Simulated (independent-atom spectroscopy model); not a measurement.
## CdIn₂Se₂S₂: ion backscattering

Material: CdIn₂Se₂S₂, density 5.159 g/cm³ (from a DFT-relaxed cell). Calculated for a thin film: kinematic factor at the mean atomic weight, Rutherford cross section in the laboratory frame with L'Ecuyer screening, area = atoms × cross section. Energy loss, isotope splitting and nuclear resonances are left out, resolution is ideal, and atoms about as light as the ion give no peak.

Conditions: 0.2 MeV ¹H ions, scattering angle 170°.

| energy (keV) | assignment | relative intensity | kinematic factor | cross section (b/sr) |
| --- | --- | --- | --- | --- |
| 176.5 | S | 11.0 | 0.8827 | 8.32 |
| 190.1 | Se | 49.0 | 0.9506 | 37.0 |
| 193.0 | Cd | 48.0 | 0.9651 | 72.5 |
| 193.2 | In | 100.0 | 0.9658 | 75.5 |

Problem. How do the shares of the listed intensity compare with the atomic fractions?

Solution. In: 48.1 % of the intensity, 28.6 % of the atoms; Se: 23.5 % of the intensity, 28.6 % of the atoms; Cd: 23.1 % of the intensity, 14.3 % of the atoms; S: 5.3 % of the intensity, 28.6 % of the atoms. The Rutherford cross section grows roughly as Z².
